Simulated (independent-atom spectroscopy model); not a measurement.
k-ratios are calculated against notional pure-element standards by Monte Carlo with 8000 tracks; absorption is included, secondary fluorescence is not, and H to Be give no line.

Question: At 15 keV and take-off angle 40° a compound of density 12.943 g/cm³ gives the k-ratios Ni Kα 0.540, Pt Mα 0.418. It holds only these elements. What is its simplest formula?

Answer: The composition follows by iterating the matrix correction: Ni₃Pt, with mass fractions Ni 47.4 %, Pt 52.6 %. The matrix corrections, mass fraction over k-ratio, are Ni 0.88, Pt 1.26; the escaping fractions of the generated X-rays are Ni 0.97, Pt 0.70.

Run: 0.58 s of CPU time on 1 thread of Intel(R) Xeon(R) Processor @ 2.60GHz (shared host), peak memory 0.87 GiB. The time includes the standards where they had not yet been cached.
